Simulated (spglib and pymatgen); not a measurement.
Space group P4/nmm, origin choice 1 (No. 129); a = b = 3.639 Å, c = 8.073 Å, α = β = γ = 90.00°

```csv
atom,site,symmetry,x,y,z
Zr,2c,4mm,0.5000,0.0000,0.2748
Ge,2a,-4m2,0.0000,0.0000,0.0000
S,2c,4mm,0.0000,0.5000,0.3786
```

**Question.** Generate every atomic position in the conventional cell.

**Answer.** 6 atoms, in fractional coordinates:

```tsv
atom	x	y	z
Zr	0.0000	0.5000	0.7252
Zr	0.5000	0.0000	0.2748
Ge	0.0000	0.0000	0.0000
Ge	0.5000	0.5000	0.0000
S	0.0000	0.5000	0.3786
S	0.5000	0.0000	0.6214
```

Coordinates from mp-4997 of the Materials Project (computed, not measured). Analysis: spglib and pymatgen, 0.01 Å.
